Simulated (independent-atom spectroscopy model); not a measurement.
# X-ray reflectivity of Nb / MoS₂ / Ti / LiNbO₃ / Si

Model calculation of the specular X-ray reflectivity by Parratt recursion with Névot-Croce roughness and Henke factors; no beam divergence or background; θ is the grazing angle of incidence, not 2θ. Photon energy 8047.8 eV; layers from the top.

| layer | density (g/cm³) | thickness (nm) | roughness of its top (nm) |
| --- | --- | --- | --- |
| Nb | 8.17 | 46.7 | 0.7 |
| MoS₂ | 4.96 | 2.37 | 0.51 |
| Ti | 3.96 | 2.75 | 0.41 |
| LiNbO₃ | 4.37 | 5.14 | 0.37 |
| Si | 2.33 | substrate | 0.24 |

(θ (°), log₁₀ R): (0.070, -0.01), (0.090, -0.01), (0.110, -0.02), (0.130, -0.02), (0.150, -0.02), (0.170, -0.03), (0.190, -0.03), (0.210, -0.04), (0.230, -0.04), (0.250, -0.05), (0.270, -0.05), (0.290, -0.06), (0.310, -0.07), (0.330, -0.09), (0.350, -0.11), (0.370, -0.16), (0.390, -0.32), (0.410, -0.57), (0.430, -0.92), (0.450, -0.90), (0.470, -1.18), (0.490, -1.38), (0.510, -1.19), (0.530, -1.66), (0.550, -1.71), (0.570, -1.47), (0.590, -1.84), (0.610, -2.13), (0.630, -1.80), (0.650, -1.95), (0.670, -2.31), (0.690, -2.23), (0.710, -2.20), (0.730, -2.33), (0.750, -2.41), (0.770, -2.56), (0.790, -2.62), (0.810, -2.47), (0.830, -2.56), (0.850, -3.00), (0.870, -2.87), (0.890, -2.60), (0.910, -2.78), (0.930, -3.34), (0.950, -3.05), (0.970, -2.84), (0.990, -3.05), (1.010, -3.44), (1.030, -3.27), (1.050, -3.20)

The reflectivity stays below one half from 0.39° on. Away from its ends the grid shows 9 minima deeper than 0.02 in log₁₀ R, and log₁₀ R is -3.2 at 1.05°. Above the critical angle this step would barely resolve the fastest fringes.
